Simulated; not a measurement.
CeCd₃:
```xyz
4
Lattice="0.0000 3.6505 3.6505 3.6505 0.0000 3.6505 3.6505 3.6505 0.0000" Properties=species:S:1:pos:R:3 pbc="T T T"
Ce     0.0000     0.0000     0.0000
Cd     3.6505     3.6505     3.6505
Cd     5.4757     5.4757     5.4757
Cd     1.8252     1.8252     1.8252
```
The run is spin-polarised; directions of the spins, atom by atom: ↓ 0 0 0.

Relaxed with r²SCAN.

Question: Give the Bader charges and basin volumes of the independent atoms, plane-wave PAW r²SCAN.

Answer: 

| atom | Bader charge (e) | Bader volume (Å³) |
|---|---|---|
| Ce1 | +1.27 | 22.7 |
| Cd2 | -0.26 | 24.4 |
| Cd3 | -0.50 | 25.1 |

Space group Fm-3m. The first step of the workflow began from a Materials Project structure, measured or hypothetical; the Crystallography Open Database copy checked does not list it. With Ce and Cd taken as one species the cell has the higher symmetry Im-3m, so it may be an ordered model of a mixed-site phase. Whether it is the stable phase at ambient conditions was not checked. Symmetry was held in the r²SCAN relaxation; whether a distortion lowers the energy is not shown. Spin order of the final state: ferromagnetic, chosen from 4 collinear starts compared on coarse meshes (ties went to the first, and starts can fall back to one state), not a proven ground state. The 4f shell is in the valence, and the state reached may lie above the lowest one. Other orbital occupations within this spin state were not tried. No Hubbard U is applied. Spin–orbit coupling is left out wherever it is not named.

Potentials: the later of the program's two PAW sets.
